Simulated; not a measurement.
The relaxed structure here is a generated cell of Ta: the first start was made by placing the elements on the sites of a structure type, and the end was not matched to a known phase here, so it may be hypothetical. Known forms of Ta include space group No. 229.

One stationary structure of Ta. Space group Fmmm (No. 69). Level of theory: r2SCAN (plane waves to 500 eV, PAW, scalar-relativistic).

```cif
data_Ta2
_chemical_formula_sum 'Ta2'
_space_group_name_H-M_alt 'P 1'
_space_group_IT_number 1
_cell_length_a 5.64589
_cell_length_b 5.32596
_cell_length_c 2.85965
_cell_angle_alpha 81.186
_cell_angle_beta 68.779
_cell_angle_gamma 30.034
loop_
_space_group_symop_operation_xyz
  'x, y, z'
loop_
_atom_site_label
_atom_site_type_symbol
_atom_site_fract_x
_atom_site_fract_y
_atom_site_fract_z
_atom_site_occupancy
Ta1 Ta 0.13421 0.13421 0.86579 1
Ta2 Ta 0.86579 0.86579 0.13421 1
```

```json
{
  "volume_per_atom": "18.84 Å³",
  "band_gap": "no gap (metallic)",
  "Density of states at the Fermi level": "about 0.79 states/eV/atom (0.05 eV Fermi–Dirac broadening, 18×18×18 k-mesh)",
  "shortest_distances": "Ta–Ta 2.74 Å",
  "k-mesh": "18×18×18"
}
```

Band energies at high-symmetry points (eV from the Fermi level; labels of this space group; no spin-orbit coupling), from −5 eV up to about 2 eV:

```
point                                      energies
-----  --------------------------------------------
Γ                 -4.77 -1.86 -0.34 -0.03 0.23 1.82
Y                 -4.83 -4.44 -3.46 -0.34 0.60 1.14
T                -4.18 -3.48 -2.87 -2.38 -0.41 0.04
Z                        -2.61 -0.76 0.25 0.77 1.49
Σ0               -2.86 -2.50 -2.43 -2.05 -1.85 1.21
U0               -2.86 -2.50 -2.43 -2.05 -1.85 1.21
C0     -2.87 -2.74 -2.21 -2.00 -1.27 0.83 1.08 2.03
A0     -2.87 -2.74 -2.21 -2.00 -1.27 0.83 1.08 2.03
```

No spin polarisation in the result.

The run could not lose the symmetry of its start, so the end can be a saddle point.
